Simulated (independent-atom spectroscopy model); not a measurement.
## X-ray reflectivity of LiF / MgF₂ / Au / Si

Simulated: specular X-ray reflectivity by Parratt recursion with Névot-Croce roughness and Henke factors; no beam divergence or background; θ is the grazing angle of incidence, not 2θ. Photon energy 8047.8 eV; layers from the top.

```
layer  density (g/cm³)  thickness (nm)  roughness of its top (nm)
  LiF              2.3            2.56                       0.46
 MgF₂             2.72            10.9                       0.25
   Au            18.91            8.56                       0.94
   Si             2.33       substrate                       0.95
```

(θ (°), log₁₀ R): (0.090, 0.00), (0.130, 0.00), (0.170, -0.01), (0.210, -0.01), (0.250, -0.02), (0.290, -0.05), (0.330, -0.10), (0.370, -0.14), (0.410, -0.14), (0.450, -0.16), (0.490, -0.22), (0.530, -0.33), (0.570, -0.51), (0.610, -0.73), (0.650, -1.02), (0.690, -1.48), (0.730, -2.26), (0.770, -2.55), (0.810, -2.21), (0.850, -2.13), (0.890, -2.13), (0.930, -2.13), (0.970, -2.20), (1.010, -2.40), (1.050, -2.77), (1.090, -3.42), (1.130, -4.51), (1.170, -5.23), (1.210, -5.04), (1.250, -3.99), (1.290, -3.54), (1.330, -3.40), (1.370, -3.48), (1.410, -3.78), (1.450, -4.35), (1.490, -4.66), (1.530, -4.42), (1.570, -4.43), (1.610, -4.69), (1.650, -4.92)

The reflectivity stays below one half from 0.53° on. Away from its ends the grid shows 3 minima deeper than 0.02 in log₁₀ R, and log₁₀ R is -4.9 at 1.65°.
